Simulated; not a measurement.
LuTh3: a workflow

Level of theory: DFT, LDA, scalar-relativistic, no spin polarisation; plane waves to 420 eV with PAW datasets, 6×6×6 k-mesh, Gaussian smearing of 0.05 eV. The datasets are the program's generated set soft_2.

The chain of runs began from a structure of the Materials Project database, expanded in volume; all values here are this work's own. Such entries can be computed or ordered models and not known phases.

The first cell:

```cif
data_structure
_symmetry_space_group_name_H-M 'P 1'
_symmetry_Int_Tables_number 1
_cell_length_a 5.1595
_cell_length_b 5.1595
_cell_length_c 5.1595
_cell_angle_alpha 90.000
_cell_angle_beta 90.000
_cell_angle_gamma 90.000
_cell_volume 137.35
loop_
_atom_site_label
_atom_site_type_symbol
_atom_site_fract_x
_atom_site_fract_y
_atom_site_fract_z
_atom_site_occupancy
Lu1 Lu 0.00000 0.00000 0.00000 1
Th1 Th 0.00000 0.50000 0.50000 1
Th2 Th 0.50000 0.00000 0.50000 1
Th3 Th 0.50000 0.50000 0.00000 1
```

The steps in volume:

```
run  level  k-mesh        kind  V (Å³/atom)  P (GPa)  E − E(final) (meV/atom)  gap on the mesh (eV)
  1    LDA   6×6×6  fixed cell        34.34     -7.9                    140.0                 metal
  2    LDA   6×6×6  fixed cell        32.62     -5.9                     65.2                 metal
  3    LDA   6×6×6  fixed cell        30.99     -3.6                     16.3                 metal
  4    LDA   6×6×6  fixed cell        30.04     -1.9                      0.0                 metal
```

At this volume the pressure is -1.9 GPa, so the search was stopped short, and this level's equilibrium lies at a smaller volume.

The final structure (symmetry read at 0.01 Å). Symmetry: Pm-3m, No. 221, cubic system. Conventional cell: a = 4.935 Å, b = 4.935 Å, c = 4.935 Å, α = 90.00°, β = 90.00°, γ = 90.00°. Around Lu (site symmetry m-3m) lie 12 Th at 3.49 Å. Around Th (site symmetry 4/mmm) lie 4 Lu at 3.49 Å and 8 Th at 3.49 Å. (Neighbours are counted to 15 % beyond the shortest distance.)

At the final geometry the gap, band path included, is zero (metallic). The runs in the table took roughly 0.7 core-minutes.

**Why it comes out so.**

The calculation's cell holds 61 valence electrons, an odd number. Without magnetic order each band takes two, so one stays part-filled and the crystal must be a metal. (Only strong correlation, outside this picture, could make a Mott insulator of it.)

These numbers lack spin–orbit coupling.
